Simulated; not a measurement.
GaN in space group P6_222 (No. 180; Ga on 3d, N on 3c) under volume change, DFT-PBEsol with PAW potentials, shape and atoms relaxed at each volume.

```json
[
 {"V (Å³/atom)": "9.440", "E − E(relaxed) (meV/atom)": "61.8", "P (GPa)": "23.09", "gap on the k-mesh (eV)": "2.23"},
 {"V (Å³/atom)": "9.751", "E − E(relaxed) (meV/atom)": "26.0", "P (GPa)": "14.12", "gap on the k-mesh (eV)": "1.97"},
 {"V (Å³/atom)": "10.062", "E − E(relaxed) (meV/atom)": "?", "P (GPa)": "?", "gap on the k-mesh (eV)": "?"},
 {"V (Å³/atom)": "10.373", "E − E(relaxed) (meV/atom)": "0.0", "P (GPa)": "0.00", "gap on the k-mesh (eV)": "1.47"},
 {"V (Å³/atom)": "10.685", "E − E(relaxed) (meV/atom)": "5.5", "P (GPa)": "-5.51", "gap on the k-mesh (eV)": "1.23"},
 {"V (Å³/atom)": "10.996", "E − E(relaxed) (meV/atom)": "?", "P (GPa)": "?", "gap on the k-mesh (eV)": "?"},
 {"V (Å³/atom)": "11.307", "E − E(relaxed) (meV/atom)": "44.6", "P (GPa)": "-14.14", "gap on the k-mesh (eV)": "0.75"}
]
```

### Question
Complete the blanks.

### Answer

- 10.062, E − E(relaxed) (meV/atom): 6.2
- 10.062, P (GPa): 6.49
- 10.062, gap on the k-mesh (eV): 1.71
- 10.996, E − E(relaxed) (meV/atom): 20.9
- 10.996, P (GPa): -10.18
- 10.996, gap on the k-mesh (eV): 0.98

### Question
What does a third-order Birch–Murnaghan fit give for V₀, B₀ and B′?

### Answer
V₀ = 10.37 Å³/atom, B₀ = 199 GPa, B′ = 4.4.

### Question
How does the gap respond to pressure near equilibrium?

### Answer
dE_g/d ln V ≈ -8.2 eV, so dE_g/dP = −(dE_g/d ln V)/B₀ ≈ 41 meV/GPa (for the gap sampled on this mesh).

The start of the workflow was typed in or built on a structure type; neither database checked (COD, Materials Project) lists it. It is not the phase usual at ambient conditions (wurtzite, space group No. 186). The PBEsol relaxation kept the symmetry of its start; whether a distortion lowers the energy is not shown. Scalar-relativistic: spin–orbit coupling is off unless named, which matters more the heavier the elements.

Potentials: the later of the program's two PAW sets.
